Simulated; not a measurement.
GeRh$_{2}$, in the lowest of the structures calculated here: Pnma (No. 62), oP12; a = 5.4914 Å, b = 4.0106 Å, c = 7.5779 Å, α = β = γ = 90.00°; Ge 4c (0.215, 0.250, 0.895); Rh 4c (0.030, 0.250, 0.204); Rh 4c (0.162, 0.250, 0.570). The numbers are results of r2SCAN (plane waves to 500 eV, PAW, scalar-relativistic), not measurements. Element references, the lowest calculated here: Rh (Fm-3m), Ge (Fd-3m).

Total energies (eV/atom, σ → 0; comparable only within this code, potentials and settings):

```tsv
phase	E (eV/atom)
GeRh2 (Pnma)	-5711.649
Rh (Fm-3m)	-6415.317
Ge (Fd-3m)	-4302.914
```

Problem. What is the formation energy of this Pnma form of GeRh2 from the elements?

Solution. E_f = -5711.649 − [1 × (-4302.914) + 2 × (-6415.317)] / 3 = -0.47 eV/atom (-1.4 eV per formula unit).

Static energies, no anion corrections, no zero-point energy. Values are rounded to 0.01 eV/atom. The compounds carry no spin polarisation.
